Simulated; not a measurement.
Relaxed-ion elastic tensor of CaSi2 in space group R-3m (No. 166; Ca on 3a, Si on 6c) in GPa (Voigt order), PBE in a plane-wave PAW code; density 2.37 g/cm³, 22.52 Å³ per atom.

```
 130  36.6  23.7   4.7   0.0   0.0
36.6   130  23.7  -4.7   0.0   0.0
23.7  23.7   128   0.0   0.0   0.0
 4.7  -4.7   0.0  42.8   0.0   0.0
 0.0   0.0   0.0   0.0  42.8   4.7
 0.0   0.0   0.0   0.0   4.7  46.9
```

**Question.** Is the crystal mechanically stable?

**Answer.** Yes: the smallest eigenvalue of C is 39.7 GPa.

**Question.** Work out the Voigt, Reuss and Hill averages.

**Answer.** K_V = 61.9, K_R = 61.8, K_H = 61.8; G_V = 46.8, G_R = 46.0, G_H = 46.4 GPa.

**Question.** Give Young's modulus, Poisson's ratio, Pugh's ratio and the universal anisotropy index.

**Answer.** E = 9KG/(3K + G) = 111 GPa; ν = 0.20; K/G = 1.33 (brittle by the Pugh limit of 1.75); A_U = 5G_V/G_R + K_V/K_R − 6 = 0.09.

**Question.** Estimate the sound speeds and the Debye temperature.

**Answer.** v_l = √((K + 4G/3)/ρ) = 7230 m/s, v_t = √(G/ρ) = 4430 m/s, mean 4890 m/s; Θ = (h/k)(3n/4πV)^(1/3) v_m = 515 K.

**Question.** Solve the Christoffel equation for the three sound speeds along x, y, z.

**Answer.** Eigenvalues of C_ijkl n_j n_l equal ρv². In km/s, slowest first: x 4.10, 4.59, 7.42; y 4.24, 4.45, 7.43; z 4.25, 4.25, 7.37.

**Question.** How much does each axis shrink under pressure?

**Answer.** Linear compressibilities β_i = Σ_j S_ij (j = 1 to 3): x 5.2, y 5.2, z 5.9 per TPa.

The first step of the workflow began from a Materials Project structure, measured or hypothetical; the Crystallography Open Database copy checked does not list it. COD files the formula under space group No. 164, so this cell is another polymorph or a model. Whether it is the stable phase at ambient conditions was not checked. Symmetry was held in the PBE relaxation; of distortions, only those at the zone centre were tested. As this level gives no gap, shear constants depend on the k-mesh and smearing (Fermi–Dirac, 0.1 eV here).

Potentials: the later of the program's two PAW sets.
